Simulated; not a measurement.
ZnPd:
```
ZnPd
1.0
    2.90099     0.00000     0.00000
    0.00000     2.90099     0.00000
    0.00000     0.00000     3.42939
Zn Pd
1 1
Direct
  0.50000   0.50000   0.50000
  0.00000   0.00000   0.00000
```

Relaxed with PBE. Special points in fractions of this cell's reciprocal vectors: Γ (0.000, 0.000, 0.000); X (0.000, 0.500, 0.000); M (0.500, 0.500, 0.000); Z (0.000, 0.000, 0.500); R (0.000, 0.500, 0.500); A (0.500, 0.500, 0.500).

List the band energies nearest the Fermi level at these points for plane-wave PAW PBE.

In eV from the Fermi level; about four levels below and three above (degenerate sets whole), none deeper than 8.9 eV; points with the same levels are listed once.

| k | below | above |
|---|---|---|
| Γ | -3.68 -1.91 -1.91 -1.55 | 3.36 8.28 8.28 |
| X | -3.87 -3.79 -2.74 -2.00 | 0.45 9.96 10.53 |
| M | -2.59 -2.59 -0.81 -0.24 -0.24 | 4.46 5.69 9.85 |
| Z | -2.62 -2.62 -1.62 -1.58 | 12.53 12.85 12.85 |
| R | -1.99 -1.51 -1.51 -0.91 | 3.20 4.09 13.47 |
| A | -4.67 -4.67 -1.60 -0.80 | 2.83 5.52 5.52 |

Space group P4/mmm (L1₀ or tetragonal B2). The workflow started from a Materials Project entry (that database holds measured and hypothetical structures alike); the Crystallography Open Database files this formula in space group No. 123, but the cells were not matched. Its standing as an ambient phase is unchecked. Symmetry was held in the PBE relaxation; whether a distortion lowers the energy is not shown. No spin polarisation was allowed. Spin–orbit coupling is left out wherever it is not named.

Potentials: the later of the program's two PAW sets.
